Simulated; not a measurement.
SnO$_{2}$ (rutile, space group No. 136) at seven volumes, r²SCAN in a plane-wave PAW code, shape and atoms relaxed at each. One row is withheld.

```csv
V (Å³/atom),P (GPa),gap on the k-mesh (eV)
10.999,24.25,2.89
11.361,14.71,2.48
11.724,?,?
12.087,0.00,1.77
12.449,-5.55,1.46
12.812,-10.09,1.19
13.174,-13.73,0.96
```

Q: Fit the shown pressures and predict the withheld one.

A: P = (3/2)B₀(x^(7/2) − x^(5/2))[1 + (3/4)(B′ − 4)(x − 1)] with x = (V₀/V)^(2/3). Least squares on the six rows gives V₀ = 12.086 Å³/atom, B₀ = 201 GPa, B′ = 5.29. At V = 11.724, x = 1.0205 and P = 6.62 GPa. The run itself gave 6.69 GPa.

Q: Do the same for the gap.

A: A parabola in y = ln(V/V₀) gives E_g = 1.77 + (-10.6)y + (14)y² eV; at y = -0.0304 that is 2.10 eV. The run gave 2.11 eV.

Space group P4_2/mnm (rutile). Symmetry was held in the r²SCAN relaxation. Scalar-relativistic: spin–orbit coupling is off unless named, which matters more the heavier the elements.

Potentials: the later of the program's two PAW sets.
